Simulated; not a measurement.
Input and command of a calculation (plane waves; scalar-relativistic PAW potentials unless the input names others):

```yaml
crystal:
  lattice:
    - [4.9575667201, 0.0, 0.0]
    - [0.0, 4.9575667201, 0.0]
    - [0.0, 0.0, 4.9575667201]
  atoms:
    - { symbol: Li, position: [0.0, 0.0, 0.0] }
    - { symbol: Li, position: [0.5, 0.5, 0.5] }
    - { symbol: Pd, position: [0.0, 0.5, 0.25] }
    - { symbol: Pd, position: [0.0, 0.5, 0.75] }
    - { symbol: Pd, position: [0.25, 0.0, 0.5] }
    - { symbol: Pd, position: [0.75, 0.0, 0.5] }
    - { symbol: Pd, position: [0.5, 0.75, 0.0] }
    - { symbol: Pd, position: [0.5, 0.25, 0.0] }
basis:
  ecutwfc: 420
  ecutrho_ratio: 12
kpoints:
  mp_grid: { grid: [8, 8, 8] }
hamiltonian:
  xc: pbe
scf:
  occupations: { method: gaussian, width: 0.1 }
  initial_density: { chi_scale: 0.0 }
output:
  forces: true
  eigenvalues: true
  stress: true
```

```bash
dft run input.yaml --threads 1 --pin off --max-ram 2560MiB --backend cpu --events-out ev --progress --plain --runs-dir out
```

Abridged log:
```
Basis set: ecut = 420 eV, 2373 PW (Γ), exchange–correlation on 120×120×120 points (8 copies of the dense FFT grid, shifted against one another)
Bands: 69, of which v1, the nominal top of the filled ones, is band 57 counted from 1 (56 counted from 0)
Symmetry: 48 space group operations
k-points: 35 of 512
SCF iter   1: F=—  HF=-42256.073613 eV  |F-HF|=—  |Δ(HF+E_count)|=         —  Δρ=1.63e-1  dr2=4.05e1  ethr=3.10e-3  ⟨swp⟩=5.9  Hψ=8922  notcnv=0  defer=42
SCF iter   2: F=—  HF=-42249.128799 eV  |F-HF|=—  |Δ(HF+E_count)|=    6.94e0  Δρ=7.24e-2  dr2=8.87e0  ethr=3.10e-3  ⟨swp⟩=2.1  Hψ=4650  notcnv=0  defer=170
SCF iter   3: F=—  HF=-42247.255563 eV  |F-HF|=—  |Δ(HF+E_count)|=    1.87e0  Δρ=1.64e-2  dr2=5.85e-1  ethr=3.10e-3  ⟨swp⟩=2.0  Hψ=3985  notcnv=0  defer=178
SCF iter   4: F=—  HF=-42247.132857 eV  |F-HF|=—  |Δ(HF+E_count)|=   1.23e-1  Δρ=4.48e-3  dr2=4.75e-2  ethr=5.13e-4  ⟨swp⟩=2.1  Hψ=3418  notcnv=0  defer=181
SCF iter   5: F=—  HF=-42247.120540 eV  |F-HF|=—  |Δ(HF+E_count)|=   1.23e-2  Δρ=1.39e-3  dr2=3.67e-3  ethr=4.17e-5  ⟨swp⟩=2.1  Hψ=3055  notcnv=0  defer=181
SCF iter   6: F=—  HF=-42247.119930 eV  |F-HF|=—  |Δ(HF+E_count)|=   6.09e-4  Δρ=3.46e-4  dr2=1.16e-4  ethr=3.22e-6  ⟨swp⟩=2.0  Hψ=3080  notcnv=0  defer=181
SCF iter   7: F=—  HF=-42247.119977 eV  |F-HF|=—  |Δ(HF+E_count)|=   4.70e-5  Δρ=6.78e-5  dr2=4.43e-6  ethr=1.02e-7  ⟨swp⟩=2.0  Hψ=3179  notcnv=0  defer=181
SCF iter   8: F=—  HF=-42247.119980 eV  |F-HF|=—  |Δ(HF+E_count)|=   2.14e-6  Δρ=1.52e-5  dr2=2.71e-7  ethr=3.88e-9  ⟨swp⟩=2.0  Hψ=3522  notcnv=0  defer=181
SCF iter   9: F=-42247.119980 eV  HF=-42247.119980 eV  |F-HF|=1.43e-9  |Δ(HF+E_count)|=   1.64e-8  Δρ=3.35e-6  dr2=9.40e-9  ethr=8.77e-11  ⟨swp⟩=10.7  Hψ=10445  notcnv=0
SCF 1 converged in 9 iterations: F = -42247.119980 eV  dr2 = 9.40e-9
SCF converged after 9 iterations
Free energy (F): -42247.119980 eV
Harris-Foulkes:  -42247.119980 eV  (|F-HF|=1.43e-9)
Internal energy: -42247.088909 eV  (E = F + TS)
E sigma→0 (E₀):  -42247.104444 eV
Entropy (-TS):   -0.031071 eV (-3.884 meV/atom)
Fermi energy:    14.412617 eV
--- Forces (eV/Å), atoms counted from 1 ---
  atom   1  Li     0.00000000     0.00000000     0.00000000
  atom   2  Li     0.00000000     0.00000000     0.00000000
  atom   3  Pd     0.00000000     0.00000000     0.00000000
  atom   4  Pd     0.00000000     0.00000000     0.00000000
  atom   5  Pd     0.00000000     0.00000000     0.00000000
  atom   6  Pd     0.00000000     0.00000000     0.00000000
  atom   7  Pd     0.00000000     0.00000000     0.00000000
  atom   8  Pd     0.00000000     0.00000000     0.00000000
--- Stress (GPa, compression-positive) ---
       -0.001645       0.000000       0.000000
        0.000000      -0.001645       0.000000
        0.000000       0.000000      -0.001645
  P = ⅓ Tr σ = -0.0016 GPa (-0.016 kbar)
```

Apart from outputs, empty bands and the relaxation, which only the reference makes, the input differs from a reference run on usual settings in basis.ecutrho_ratio: not typed → 12; scf.initial_density.chi_scale: not typed → 0.0. The reference, at the same geometry, ended its own course with pressure 0.00 GPa, largest force 0.000 eV/Å, no gap on the mesh. This run converged in 9 SCF iterations with an energy at zero smearing within 0.01 meV/atom of the reference's, pressure 0.00 GPa, largest force 0.000 eV/Å, no gap on the mesh.

It took 16 s on 1 thread of Arm Neoverse V2, on a shared host, peak memory 0.64 GiB.